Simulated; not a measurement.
A hypothetical open framework of Si, not the diamond phase, in space group Fd-3m (No. 227; Si on 32e) at seven volumes, the unnamed program at the PBE level (PAW), atoms relaxed in a fixed cubic cell at each. One row is withheld.

```json
[
 {"V (Å³/atom)": "47.629", "P (GPa)": "3.11"},
 {"V (Å³/atom)": "49.199", "P (GPa)": "1.90"},
 {"V (Å³/atom)": "50.770", "P (GPa)": "0.87"},
 {"V (Å³/atom)": "52.340", "P (GPa)": "0.00"},
 {"V (Å³/atom)": "53.910", "P (GPa)": "-0.73"},
 {"V (Å³/atom)": "55.480", "P (GPa)": "-1.34"},
 {"V (Å³/atom)": "57.050", "P (GPa)": "?"}
]
```

**Question.** Fit the shown pressures and predict the withheld one.

**Answer.** P = (3/2)B₀(x^(7/2) − x^(5/2))[1 + (3/4)(B′ − 4)(x − 1)] with x = (V₀/V)^(2/3). Least squares on the six rows gives V₀ = 52.347 Å³/atom, B₀ = 26.4 GPa, B′ = 4.65. At V = 57.050, x = 0.9443 and P = -1.86 GPa. The run itself gave -1.85 GPa.

The starting structure was made by putting Si on the sites of a known structure type. Its sites differ from those of diamond-type Si, which has the same space group. Symmetry was held in the PBE relaxation; its stability against distortions is not shown here. The volume moved by 44 % from the start of the relaxation.

Potentials: the later of the program's two PAW sets.
